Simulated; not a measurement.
**Layers for a solidly mounted resonator**

An acoustic mirror alternates quarter-wave layers of high and low impedance; the larger the ratio, the fewer layers.

α-quartz SiO2 serves as the reference. Each row is paired with the reference. Frequency 6 GHz, 2 pairs, polycrystalline averages.

### Data

Levels of theory: density: LDA, relaxed cell; longitudinal speed: LDA, elastic tensor, Hill average.

Model: Z = ρ v_l; layer = v_l/4f; ratio = larger Z over smaller Z; isolation ≈ 20 × 2 × log₁₀(ratio), up to a constant set by the substrate.

| crystal | density (g/cm³) | v_l (km/s) | impedance (MRayl) | quarter wave (nm) | impedance ratio | isolation (dB) |
|---|---|---|---|---|---|---|
| α-quartz SiO2, reference | 2.72 | 5.62 | 15.29 | 234 | 1.000 | 0 |
| Cu3VS4 (P-43m, cP8) | 4.26 | 4.75 | 20.24 | 198 | 1.324 | 5 |
| Ga3AlN4 (P-43m, cP8) | 5.59 | 7.98 | 44.61 | 333 | 2.918 | 19 |
| Ge3N4 (Fd-3m) | 6.68 | 8.51 | 56.85 | 355 | 3.718 | 23 |
| CdZn3S4 (P-43m, cP8) | 4.58 | 5.16 | 23.63 | 215 | 1.545 | 8 |

Runs started from generated or typed cells of the structure named: Ge3N4. Whether these are the forms stable at ambient conditions was not checked: Cu3VS4 (P-43m, cP8). No claim is made that these are known or stable phases: Ga3AlN4 (P-43m, cP8); CdZn3S4 (P-43m, cP8). Over 15 meV/atom above the lowest phase of their formula at hand: Ge3N4 (50 meV/atom, PBEsol). Run without spin polarisation: Cu3VS4 (P-43m, cP8). Spin–orbit coupling is left out unless named.

### Worked example

Arithmetic for Cu3VS4 (P-43m, cP8):

- Z = 4.26 × 4.75 = 20.24 MRayl
- quarter wave: 4.75 km/s/(4 × 6 GHz) = 198 nm
- impedance ratio: larger of 20.24/15.29 and its inverse = 1.324
- isolation: 20 × 2 × log₁₀(1.324) = 5 dB

The steps for α-quartz SiO2:

- Z = 2.72 × 5.62 = 15.29 MRayl
- quarter wave: 5.62 km/s/(4 × 6 GHz) = 234 nm

### Result

Ranking by impedance ratio, highest first: Ge3N4 (3.718 ± 0.24), Ga3AlN4 (P-43m, cP8) (2.918 ± 0.19), CdZn3S4 (P-43m, cP8) (1.545 ± 0.099), Cu3VS4 (P-43m, cP8) (1.324 ± 0.085). The ± follows from allowances picked for this note (density 4 %, longitudinal speed 5 %), carried to first order and added in quadrature, each row's own inputs moving alone; ≈ joins neighbours closer than their two ± added in quadrature.

### Caveats

Sputtered films are textured or amorphous and softer than these crystals; shear waves need a mirror of their own. Where several phases of a formula are at hand, those over 0.1 eV/atom above the lowest were not drawn (by r²SCAN where it compared them, else by the largest value; a layered or molecular lowest phase counts only with a dispersion term); other phases could lie lower still. Rows are a sample by related chemistry or structure, familiar materials first, kept where one row at least reaches a ratio of 2.5. Limits of the draw: impedance over 8 MRayl; for moduli and speeds, an anisotropy index under 2.5, no layered crystals; no unfamiliar magnets, and cubic perovskites only if shown or known to be stable. As a rule kept out of such tables: 4f compounds, open-shell compounds run without a Hubbard term, cells found unstable in the tests at hand, cells close to a higher symmetry, and runs set to a pressure or over 12 % in volume from the crystal's fullest run.
